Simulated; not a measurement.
A starting guess for NbAs:

```xyz
2
Lattice="3.5411 0.0000 0.0000 -1.7705 3.0667 0.0000 0.0000 0.0000 3.4559" Properties=species:S:1:pos:R:3 pbc="T T T"
Nb     0.0000     0.0000     0.0000
As     1.7705     1.0222     1.7280
```

### Question
What pressure does r²SCAN (plane waves, PAW) find here?

### Answer
-8.7 GPa.

### Question
Cell and atoms are relaxed under the start's symmetry. What changes?

### Answer
The volume shrinks by 6.1 % and the energy changes by -35 meV/atom; space group P-6m2. Structure at the end of this first relaxation, on a coarse k-mesh:
```xyz
2
Lattice="3.4338 0.0000 0.0000 -1.7169 2.9738 0.0000 0.0000 0.0000 3.4513" Properties=species:S:1:pos:R:3 pbc="T T T"
Nb     0.0000     0.0000     0.0000
As     1.7169     0.9913     1.7256
```

The cell is a constructed one: a structure type filled with these elements; neither database checked (COD, Materials Project) lists it. COD files the formula under space group No. 109, so this cell is another polymorph or a model. Its standing as an ambient phase is unchecked. The cell was relaxed with r²SCAN under the symmetry of its start; its stability against distortions is not shown here. The run is not spin-polarised.

Potentials: the later of the program's two PAW sets.
